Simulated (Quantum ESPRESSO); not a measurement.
```yaml
crystal:
  lattice:
    - [3.98858, 0.00000, 0.00000]
    - [0.00000, 3.98858, 0.00000]
    - [0.00000, 0.00000, 3.98858]
  atoms:
    - { symbol: Ba, position: [0.00000, 0.00000, 0.00000] }
    - { symbol: Li, position: [0.50000, 0.50000, 0.50000] }
    - { symbol: F, position: [0.00000, 0.50000, 0.50000] }
    - { symbol: F, position: [0.50000, 0.00000, 0.50000] }
    - { symbol: F, position: [0.50000, 0.50000, 0.00000] }
```
Geometry: a computed entry of the Materials Project; it was not checked against measured cells. It is BaLiF3 in Pm-3m; whether this form has been observed was not checked. Stability against distortions was not tested.

A lattice sum over point charges, one formal value an element (Ba +2, Li +1, F -1), with no Sternheimer factor, costs far less than a self-consistent run. Taken along the main axis of each site's self-consistent tensor, it gives:

| site | V along that axis, point charges (a.u.) |
|---|---|
| F (atoms 3, 4, 5) | 0.010 |

Task: How do the values of a PBE PAW density (pw.x of a modified build of Quantum ESPRESSO, JTH datasets) with the all-electron reconstruction of Petrilli and co-workers compare?

Result: 
| site | Vzz, PAW (a.u.) | PAW over point charges |
|---|---|---|
| F | -0.081 | -8.5 |
Along that axis the sign differs on F.  Cores are frozen. Against all-electron runs on small test molecules, this scheme's |Vzz| missed by −6 to +4 % (−29 % in KF) on F.
